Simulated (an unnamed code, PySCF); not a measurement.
Task: Find candidates with orbital gap 12 to 19 eV (HF/def2-TZVP, PySCF); atomisation energy 630 to 840 kcal/mol (CCSD(T)/CBS(cc-pV(T+d)Z,cc-pV(Q+d)Z) + [CCSDT(Q) - CCSD(T)]/cc-pV(D+d)Z + core + X2C, the unnamed code).

Result: One answer among several that fit: 

```
substance                        orbital gap  atomisation energy                                                                                            conditions
-------------------------------  -----------  ------------------  ----------------------------------------------------------------------------------------------------
H5FOSi2 (SMILES F[SiH2]O[SiH3])     15.56 eV      764.2 kcal/mol  gas phase, geometry B3LYP-D3(BJ)/def2-SVP; electronic, to ground-state atoms. No spin-orbit coupling
CH3F3Si (SMILES F[SiH2]C(F)F)       15.51 eV      698.1 kcal/mol    gas phase, geometry PBE-D3(BJ)/def2-SVP; electronic, to ground-state atoms. No spin-orbit coupling
H5ClN2Si (SMILES N[SiH](N)Cl)       14.83 eV      741.2 kcal/mol   gas phase, geometry PBE0-D3(BJ)/def2-SVP; electronic, to ground-state atoms. No spin-orbit coupling
H2F3NSi (SMILES N[Si](F)(F)F)       15.61 eV      714.9 kcal/mol  gas phase, geometry B3LYP-D3(BJ)/def2-SVP; electronic, to ground-state atoms. No spin-orbit coupling
```

Stability and synthesis are not judged here.
